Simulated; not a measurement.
A relaxation computed with an electronic-structure code, from input to last step.

```yaml
crystal:
  lattice:
    - [0.0, 3.0794323927, 3.0794323927]
    - [3.0794323927, 0.0, 3.0794323927]
    - [3.0794323927, 3.0794323927, 0.0]
  atoms:
    - { symbol: Cr, position: [0.625, 0.625, 0.625] }
    - { symbol: Cr, position: [0.125, 0.625, 0.625] }
    - { symbol: Cr, position: [0.625, 0.625, 0.125] }
    - { symbol: Cr, position: [0.625, 0.125, 0.625] }
    - { symbol: C, position: [0.0, 0.0, 0.0] }
    - { symbol: C, position: [0.25, 0.25, 0.25] }
basis:
  ecutwfc: 420
kpoints:
  mp_grid: { grid: [6, 6, 6] }
hamiltonian:
  xc: pbe
scf:
  occupations: { method: gaussian, width: 0.1 }
  lower_state_search: "off"
output:
  forces: true
  stress: true
  eigenvalues: true
relax:
  adjacent_minimum: "off"
  f_tol: 0.04
  max_steps: 70
  cell: { stress_tol: 0.4 }
```

```bash
dft run input.yaml --threads 1 --pin off --max-ram 2560MiB --backend cpu --events-out ev --progress --plain --runs-dir out
```

Level of theory: DFT PBE, scalar-relativistic, plane waves, PAW.

Of 5 frames 5 are shown, positions in Å and forces in eV/Å; the SCF threshold varies from step to step. Steps run on the plane waves of an earlier cell, with a Pulay correction in the pressure. The basis is chosen afresh for the last frame, the zero of the energies, and at times for earlier ones too; energy and pressure step there, also at an unchanged geometry. Here that happened at step 5 (-3 meV/atom, 0.3 GPa); the frames before carry an error of that size. Spin polarisation was left out; whether the Cr atoms would carry moments isn't shown by this run.

```xyz
6
Lattice="0.0000 3.0794 3.0794 3.0794 0.0000 3.0794 3.0794 3.0794 0.0000" Properties=species:S:1:pos:R:3:forces:R:3 pbc="T T T" step=1 free_energy_over_end_meV_per_atom=73.43 pressure_GPa=24.21
Cr    3.8493    3.8493    3.8493    0.0000    0.0000    0.0000
Cr    3.8493    2.3096    2.3096    0.0000    0.0000    0.0000
Cr    2.3096    2.3096    3.8493    0.0000    0.0000    0.0000
Cr    2.3096    3.8493    2.3096    0.0000    0.0000    0.0000
C     0.0000    0.0000    0.0000    0.0000    0.0000    0.0000
C     1.5397    1.5397    1.5397    0.0000    0.0000    0.0000
6
Lattice="0.0000 3.1396 3.1396 3.1396 0.0000 3.1396 3.1396 3.1396 0.0000" Properties=species:S:1:pos:R:3:forces:R:3 pbc="T T T" step=2 free_energy_over_end_meV_per_atom=14.62 pressure_GPa=9.33
Cr    3.9245    3.9245    3.9245    0.0000    0.0000    0.0000
Cr    3.9245    2.3547    2.3547    0.0000    0.0000    0.0000
Cr    2.3547    2.3547    3.9245    0.0000    0.0000    0.0000
Cr    2.3547    3.9245    2.3547    0.0000    0.0000    0.0000
C     0.0000    0.0000    0.0000    0.0000    0.0000    0.0000
C     1.5698    1.5698    1.5698    0.0000    0.0000    0.0000
6
Lattice="0.0000 3.1799 3.1799 3.1799 0.0000 3.1799 3.1799 3.1799 0.0000" Properties=species:S:1:pos:R:3:forces:R:3 pbc="T T T" step=3 free_energy_over_end_meV_per_atom=2.59 pressure_GPa=0.99
Cr    3.9748    3.9748    3.9748    0.0000    0.0000    0.0000
Cr    3.9748    2.3849    2.3849    0.0000    0.0000    0.0000
Cr    2.3849    2.3849    3.9748    0.0000    0.0000    0.0000
Cr    2.3849    3.9748    2.3849    0.0000    0.0000    0.0000
C     0.0000    0.0000    0.0000    0.0000    0.0000    0.0000
C     1.5899    1.5899    1.5899    0.0000    0.0000    0.0000
6
Lattice="0.0000 3.1848 3.1848 3.1848 0.0000 3.1848 3.1848 3.1848 0.0000" Properties=species:S:1:pos:R:3:forces:R:3 pbc="T T T" step=4 free_energy_over_end_meV_per_atom=2.51 pressure_GPa=0.05
Cr    3.9810    3.9810    3.9810    0.0000    0.0000    0.0000
Cr    3.9810    2.3886    2.3886    0.0000    0.0000    0.0000
Cr    2.3886    2.3886    3.9810    0.0000    0.0000    0.0000
Cr    2.3886    3.9810    2.3886    0.0000    0.0000    0.0000
C     0.0000    0.0000    0.0000    0.0000    0.0000    0.0000
C     1.5924    1.5924    1.5924    0.0000    0.0000    0.0000
6
Lattice="0.0000 3.1848 3.1848 3.1848 0.0000 3.1848 3.1848 3.1848 0.0000" Properties=species:S:1:pos:R:3:forces:R:3 pbc="T T T" step=5 free_energy_over_end_meV_per_atom=0.00 pressure_GPa=0.37
Cr    3.9810    3.9810    3.9810    0.0000    0.0000    0.0000
Cr    3.9810    2.3886    2.3886    0.0000    0.0000    0.0000
Cr    2.3886    2.3886    3.9810    0.0000    0.0000    0.0000
Cr    2.3886    3.9810    2.3886    0.0000    0.0000    0.0000
C     0.0000    0.0000    0.0000    0.0000    0.0000    0.0000
C     1.5924    1.5924    1.5924    0.0000    0.0000    0.0000
```

The start puts this composition into another compound's structure type, which needn't suit it. At the end the space group is Fd-3m (tolerance 0.05 Å).

Time: 10 s on 1 thread of Arm Neoverse V2 (shared host), peak memory 0.35 GiB.

The k mesh is coarse.